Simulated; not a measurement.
## Mg3Pd5: Coordination and 25Mg quadrupole coupling

Cell: a Materials Project structure (computed, not necessarily an observed phase), atoms as given.

Space group Pbam (No. 55); a = 5.4689, b = 10.6649, c = 4.2136 Å.

```
site  Wyckoff  site symmetry       x       y       z
 Mg1       2c          ..2/m  0.5000  0.0000  0.0000
 Mg3       4h            ..m  0.6671  0.6367  0.5000
 Pd7       4h            ..m  0.6799  0.8877  0.5000
Pd11       4g            ..m  0.9002  0.7440  0.0000
Pd15       2a          ..2/m  0.5000  0.5000  0.0000
```

One atom of each set is listed.

The numbers come from a DFT calculation (PBE, plane waves and PAW, scalar-relativistic, 420 eV cutoff, Γ-centred 6×3×7 k-points, Fermi–Dirac smearing 0.05 eV).

Q(25Mg) = 199.4 mb.

(1) Order the Mg environments from the weakest to the strongest quadrupole coupling.
A. Mg1: 8 Pd at 2.62–2.73 Å
B. Mg3: 10 Pd at 2.68–2.86 Å; also 2 Mg at 3.14 Å

## Answers

(1) B (0.888 MHz, η = 0.92), A (2.82 MHz, η = 0.57).

With no gap above 0.1 eV, as in a metal, the gradients can converge slowly in k. Without spin–orbit coupling (the program notes it for Pd) the gradients can shift by some per cent, and by up to a factor of two, as the program warns.

Cost: the run behind this (16 atoms in its input) took 2.9 min (wall time) on one thread of Arm Neoverse N1, with a peak memory of 1 GiB. Launch command: `dft run input.yaml --threads 1 --pin off --max-ram 3072MiB --backend cpu --events-out ev --progress --plain --runs-dir out`. The host was shared with other jobs. The program was a development build.
